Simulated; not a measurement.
Cs2Se (anti-fluorite, space group No. 225), a = 8.125 Å, b = 8.125 Å, c = 8.125 Å, α = 90.00°, β = 90.00°, γ = 90.00°; the cell used has 3 atoms.

A property workflow with LDA (plane waves, PAW), all on one shared machine, so costs are rough. They are CPU times relative to one bare SCF run on the 6×6×6 mesh. The meshes are nearly all the same, so the spread comes mostly from the kind of step.

```tsv
step	k-mesh, cutoff	relative cost
first relaxation (coarse mesh)	5×5×5, 420 eV	7
final relaxation	6×6×6, 420 eV	10
SCF, bands and DOS	6×6×6, 420 eV	9
effective masses	6×6×6, 420 eV	3
elastic tensor (finite strains)	6×6×6, 420 eV	20
phonons at Γ (DFPT) with ε∞, Born charges and Raman tensors	6×6×6, 420 eV	100
phonon dispersion (DFPT) with ε∞, Born charges	6×6×6 (q 2×2×2), 420 eV	70
six volumes for the equation of state	6×6×6, 420 eV	6
```

Two routes to the bulk modulus. The equation of state gives 16.3 GPa at cost 6; the elastic tensor gives K_Reuss = 16.3 GPa at cost 20, with the shear constants besides. The equation of state is cheaper. The moduli differ by 0.1 %.

Space group Fm-3m (anti-fluorite). The first step of the workflow began from a Materials Project structure, measured or hypothetical; the Crystallography Open Database copy checked does not list it. Its standing as an ambient phase is unchecked. The cell was still slightly rhombohedral (R-3m) in the coarse LDA relaxation and became cubic in the final one; phonons on a q-mesh show no instability. Scalar-relativistic: spin–orbit coupling is off unless named, which matters more the heavier the elements.

Potentials: the later of the program's two PAW sets.
